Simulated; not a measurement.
SiC (wurtzite), relaxed and computed with several functionals (plane waves, PAW).

| functional | a (Å) | c (Å) | V (Å³/atom) | gap (eV) | B₀ by P(V) fit (GPa) |
|---|---|---|---|---|---|
| LDA | 3.056 | 5.016 | 10.14 | 2.13 | 231 |
| HSE06 | (withheld) | (withheld) | (withheld) | (withheld) | (withheld) |
| PBE | 3.092 | 5.074 | 10.50 | 2.31 | 213 |

Q: What belongs in the gaps?

A: 
- HSE06, a (Å): 3.071
- HSE06, c (Å): 5.036
- HSE06, V (Å³/atom): 10.29
- HSE06, gap (eV): 3.17
- HSE06, B₀ by P(V) fit (GPa): 233

All cells were relaxed under the symmetry of their starts (and spin orders); stability against distortions was not tested throughout.

Potentials: the earlier of the program's two PAW sets. The files were generated under PBE; for other functionals the program regenerates the frozen cores, and for LDA and PBEsol the local potential too.

The program is a plane-wave DFT code.
